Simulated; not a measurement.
# Run, NiPtF$_{6}$

input.yaml

```yaml
crystal:
  lattice:
    - [2.457638, 4.256748, 0.0]
    - [-2.457638, 4.256748, 0.0]
    - [0.0, -2.837832, 4.546799]
  atoms:
    - { symbol: Pt, position: [0.0, 0.0, 0.0] }
    - { symbol: F, position: [0.234, 0.644, 0.745] }
    - { symbol: F, position: [0.867, 0.234, 0.745] }
    - { symbol: F, position: [0.644, 0.867, 0.745] }
    - { symbol: F, position: [0.766, 0.356, 0.255] }
    - { symbol: F, position: [0.133, 0.766, 0.255] }
    - { symbol: F, position: [0.356, 0.133, 0.255] }
    - { symbol: Ni, position: [0.5, 0.5, 0.5] }
  symmetry: { tolerance: 0.0003 }
kpoints:
  mp_grid: { grid: [6, 6, 6], shift: [0, 0, 0] }
  band_path:
    path:
      - [0.0, 0.0, 0.0]
      - [0.0, 0.0, -0.5]
      - [0.26840845, -0.26840845, -0.5]
      - [0.46318311, -0.26840845, -0.23159155]
      - [0.0, -0.5, 0.0]
      - [0.0, 0.0, 0.0]
      - [0.36579578, -0.36579578, 0.0]
      - [0.36579578, -0.26840845, -0.36579578]
      - [0.5, 0.0, -0.5]
      - [0.0, 0.0, 0.0]
    npoints: 6
magnetization:
  spin_polarized: false
scf:
  occupations: { method: fermi_dirac }
  lower_state_search: "off"
  max_iter: 200
hamiltonian:
  pseudopotentials: { kind: paw }
  xc: r2scan
  hubbard:
    projectors: all-electron-ortho-atomic
    sites: [{ species: Ni, l: d, u_eff: 3.33 }]
basis:
  ecutwfc: 500
  fft_grid_basis: typed
output:
  forces: true
  stress: true
  eigenvalues: true
  bader: true
  populations: true
  elf: true
  write_potential: true
  volumetric_format: npy
  dos:
    e_range: [-12, 8]
    de: 0.05
    projected: { site_lists: { F: [F], Ni: [Ni], Pt: [Pt] } }
checkpoint:
  read: saved_state
```

The run starts from an earlier solution of this cell. 

Excerpt of what it printed:

```
Warning: crystal.lattice misses the space group found at crystal.symmetry.tolerance 3.0e-4 in a digit that the deck types, which is why this is a warning: making the lattice exact moves one of its numbers by a whole unit of that number's last typed decimal, or more. The operation that it misses by the most changes a squared length by the fraction 2.39e-6.
Pt: projections on atomic orbitals take those of the free atom [Kr 4d10 4f14] 5s2 5p6 5d9 6s1, of charge +0.00 (hamiltonian.pseudopotentials.projection_atoms); the dataset's partial waves leave at most 9.1e-5 of an orbital's norm unspanned inside its sphere
F: projections on atomic orbitals take those of the free atom [He] 2s2 2p5, of charge +0.00 (hamiltonian.pseudopotentials.projection_atoms); the dataset's partial waves leave at most 1.6e-8 of an orbital's norm unspanned inside its sphere
Ni: projections on atomic orbitals take those of the free atom [Ne] 3s2 3p6 3d8 4s2, of charge +0.00 (hamiltonian.pseudopotentials.projection_atoms); the dataset's partial waves leave at most 1.6e-6 of an orbital's norm unspanned inside its sphere
Pseudopotentials: kind: paw
Pseudopotential: Pt, paw, valence charge 18, recommended cutoff 500 eV (meta_gga), Pt.paw
Pseudopotential: F, paw, valence charge 7, recommended cutoff 500 eV (meta_gga), F.paw
Pseudopotential: Ni, paw, valence charge 18, recommended cutoff 500 eV (meta_gga), Ni.paw
Functional definition: r2SCAN
  exchange = r2scan_x(k0 = k0, k1 = k1, a1 = a1)
  correlation = r2scan_c
Crystal: 8 atoms, lattice volume = 95.133 Å³
Basis set: ecut = 500 eV, 2393 PW (Γ), exchange–correlation on 144×144×160 points (64 copies of the dense FFT grid, shifted against one another)
Bands: 47, of which v1, the nominal top of the filled ones, is band 39 counted from 1 (38 counted from 0)
Symmetry: 2 space group operations
k-points: 112 of 216
Initial density: read from a saved state, or passed on in memory by an earlier SCF of this step, an earlier step, the calling program or the single point that the run made first
Functional: x = r2scan, c = r2scan; τ floored in thin density (d = 2e-4 eV/Å³)
SCF iter   1: F=-23233.7071 eV  Δρ=5.17e-2  dr2=1.49e-1  dr2_τ=7.21e-2
SCF iter   2: F=-23233.7534 eV  Δρ=2.66e-2  dr2=3.94e-2  dr2_τ=2.93e0
SCF iter   3: F=-23233.7705 eV  Δρ=2.26e-3  dr2=2.38e-3  dr2_τ=3.05e-4
SCF iter   4: F=-23233.7699 eV  Δρ=2.10e-3  dr2=2.76e-3  dr2_τ=1.02e-4
SCF iter   5: F=-23233.7720 eV  Δρ=5.04e-4  dr2=1.51e-4  dr2_τ=1.68e-5  defer=2
SCF iter   6: F=-23233.7721 eV  Δρ=1.05e-4  dr2=8.27e-6  dr2_τ=1.78e-6  defer=2
SCF iter   7: F=-23233.7722 eV  Δρ=7.39e-5  dr2=3.20e-6  dr2_τ=1.38e-7  defer=2
SCF iter   8: F=-23233.7722 eV  Δρ=2.07e-5  dr2=1.55e-7  dr2_τ=1.79e-8  defer=2
SCF iter   9: F=-23233.7722 eV  Δρ=1.35e-5  dr2=8.63e-8  dr2_τ=2.66e-9
Free energy (F): -23233.7722 eV
Harris-Foulkes:  -23233.7722 eV  (|F-HF|=2.88e-8)
Internal energy: -23233.7178 eV  (E = F + TS)
E sigma→0 (E₀):  -23233.7450 eV
Entropy (-TS):   -0.0543 eV (-6.793 meV/atom)
Fermi energy:    6.6542 eV
--- Per-component energies (eV) ---
  E_band       = -1196.3816
  E_kinetic    = 2161.8994
  E_local      = -11364.2718  (includes V_loc(G=0)·N_el)
  E_nonlocal   = 1292.4228
  E_hartree    = 4532.8208
  E_xc         = -798.4289
  E_vxc        = -1139.5658  (∫ρ·V_xc dr)
  E_hubbard    = 0.8173  (on-site DFT+U / exact-exchange correction)
  E_vhub       = -12.1273  (the Hubbard potential's part of the band-sum identity)
  E_paw        = -12346.3088  (= ΣΔE_a)
  E_vpaw       = -1278.7994  (= ΣTr[D̂ρ^β])
  E_aug_tail   = 0.0072  (compensation charges beyond the density's cutoff)
  E_vtau       = 78.3872  (kinetic-family band-sum trace: ∫τ·v_τ [+ j·A + Jᵃ·Aᵃ] dr)
  E_ewald      = -6711.9559
  E_core_change = -0.7199  (= ΣΔE_core)
  E_smearing   = -0.0543  (= −TS)
--- Stress (GPa, compression-positive) ---
       21.6604       2.5139       2.0523
        2.5141      14.0720      -6.3461
        2.0525      -6.3460      18.0198
  P = ⅓ Tr σ = 17.9174 GPa (179.174 kbar)
--- Löwdin populations: 8 sites ---
  site symbol       q [e]
     0     Pt     16.0285
     1      F      7.5152
     2      F      7.5155
     3      F      7.4754
     4      F      7.5152
     5      F      7.5155
     6      F      7.4754
     7     Ni     16.6597
  spilling = 0.0038 (of n_electrons = 78.0000)
--- Bader charges: 8 sites ---
  site symbol  charge [e]  shift [e]
     0     Pt      2.1456     0.0188
     1      F     -0.6113     0.0045
     2      F     -0.6112     0.0045
     3      F     -0.5988     0.0057
     4      F     -0.6113     0.0045
     5      F     -0.6112     0.0045
     6      F     -0.5988     0.0057
     7     Ni      1.4969     0.0106
```

Origin: a known structure type with other elements, at an estimated volume, so it need not be a known compound. Caveats: the state breaks the symmetry of the cell; no spin polarisation, so a magnetic state may lie lower; atoms or cell far from equilibrium.

The run behind this (8 atoms in its input) took 3.5 min on one thread (processor not recorded). The program was a development build.
